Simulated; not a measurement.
## RaS (zincblende start) from one functional to the next

The compound was started in one structure type and brought to zero pressure at each level (plane-wave PAW code unnamed, Gaussian smearing of 0.05 eV, scalar-relativistic unless SOC, spin–orbit coupling, is named).

The start came from a table of structure types; no claim is made that the compound takes it.

The cell at LDA (neighbours within 15 % of each site's shortest distance, so a longer bond may be listed from one end only): It takes space group F-43m (No. 216, cubic). Conventional cell: a = 7.069 Å, b = 7.069 Å, c = 7.069 Å, α = 90.00°, β = 90.00°, γ = 90.00°. Ra (site symmetry -43m) has 4 S at 3.06 Å as nearest neighbours. S (site symmetry -43m) is surrounded by 4 Ra at 3.06 Å.

```csv
level,cutoff (eV),k-mesh,final group,a (Å),V (Å³/atom),gap (eV),B0 (GPa),E_f (eV/atom)
LDA,600,8×8×8,F-43m,7.069,44.15,1.90,30,-1.71
PBEsol,600,8×8×8,F-43m,7.138,45.47,2.08,28,-1.71
PBE,600,8×8×8,F-43m,7.241,47.47,2.16,25,-1.75
r²SCAN,600,6×6×6,F-43m,7.244,47.52,2.48,27,-1.99
```

Volumes against PBE: LDA −7.0 %, PBEsol −4.2 %, r²SCAN +0.1 %. LDA < PBEsol < PBE is the usual order of volumes: a stronger gradient correction lowers the energy of inhomogeneous, expanded densities and so lengthens the bonds (here 2.4 % in length from LDA to PBE, a third of the change in volume). Of these two, the larger cell is the softer: stretching the LDA crystal to the PBE volume along its own (Murnaghan) curve would take its modulus to B0 (V0/V)^B0′ = 30 × (44.15/47.47)^4.0 = 22 GPa, against 25 GPa found, so volume alone would soften it more than is found. r²SCAN widens the gap by 0.31 eV over PBE, as meta-GGAs in the generalised Kohn–Sham scheme often do. The formation energy spans 0.28 eV/atom over the functionals (r²SCAN lowest, LDA and PBEsol highest); the spread holds the functional's effect on the elements as well as on the compound.

Spin–orbit coupling is left out, which matters for the heaviest elements here. All functionals run on datasets generated with PBE. The gaps are differences of one-electron levels. E_f is the formation energy from the elements run alike, at 0 K, without zero-point energy or dispersion between the molecules, chains or layers of the solid elements; it is good to about 0.01 eV/atom as a calculation.

All runs used the PAW datasets of the set soft_2.

Wall time of the runs with 2 atoms in the input, where recorded: PBEsol single point (5 runs), 2 to 8.4 s each on 4 threads; PBE single point (8 runs), 2.4 to 14 s each on 2 threads; LDA single point (5 runs), 3.5 to 13 s each on 4 threads; r2SCAN single point (6 runs), 4.6 to 29 s each on 2 threads. They ran on Arm Neoverse V2 (where recorded). Launch command of the longest: `dft run input.yaml --threads 2 --pin off --max-ram 3072MiB --backend cpu --events-out ev --progress --plain --runs-dir out`. Each time covers all that its run computed. Some hosts were shared, so the times are rough. The program was a development build.
